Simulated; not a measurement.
Is this BAs stable against decomposition?

These are results of DFT PBE, scalar-relativistic, plane waves, PAW, not measurements. All cells share a 420 eV cutoff and Γ-centred k meshes spaced at most about 0.3 Å⁻¹ (about 0.25 or finer for metals, 2π included). No spin polarisation.

Energies over the elements count from the elements' standard structures at the same level, with no fitted energy shifts.

All energies are static (0 K, no zero-point motion). No dispersion correction is applied, so the spacing and binding between layers, chains or molecules are poorly described (BAs P4/nmm). The reference form of As is held partly by dispersion forces, which this level lacks.

The competitors are the elements and 2 reference phases of this chemical system (from databases or known types: B6As, BAs), relaxed at the same level; other known phases may be missing.

The candidate was reached from: MgGa type (Pmmn), changed on relaxing.

```
B As
1.0
     3.32198    0.00000    0.00000
     0.00000    3.32198    0.00000
     0.00000    0.00000    7.27895
B As
2 2
Direct
  0.50000 0.50000 0.00000
  0.00000 0.00000 0.00000
  0.00000 0.50000 0.19131
  0.50000 0.00000 0.80869
```

**Question.** Where does it stand against these competitors?

**Answer.** Not stable. Its formation energy is 0.577 eV/atom. The lowest competing mixture at this composition is this:

```csv
phase,space group,source,share of atoms,ΔE_f (eV/atom)
As,-,element,0.4167,-0.0005
B6As,R-3m (No. 166),Materials Project,0.5833,-0.174
```

The lowest database cell of As (-0.0005) lies slightly below the reference, hence the non-zero entry.

The mixture lies at -0.102 eV/atom, and the candidate lies 0.68 eV/atom above it. The candidate matches no cell in the subsets of the Crystallography Open Database and the Materials Project at hand. The margin is far too high for a likely synthesis. The Crystallography Open Database lists this formula in another space group (No. 216).
